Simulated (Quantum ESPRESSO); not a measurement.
```xyz
3
Lattice="3.2684 0.0000 0.0000 -1.6342 2.8305 0.0000 0.0000 0.0000 16.3000" Properties=species:S:1:pos:R:3 pbc="T T T"
Se     0.0000     0.0000    -1.6631
Se     0.0000     0.0000     1.6631
Mo     0.0000     1.8870     0.0000
```

The layer was cut from Materials Project entry mp-1634 and relaxed with PBEsol in a cell 16.3 Å high, with the Coulomb interaction truncated along z.

Problem. What does norm-conserving PBE (stringent potentials; Quantum ESPRESSO, 104 Ry, no spin-orbit coupling) give for the electronic structure near the Fermi level?

Solution. The PBE gap is direct, 1.58 eV at K. The valence-band maximum lies 5.28 eV below the vacuum level. Spin-orbit splittings are left out.
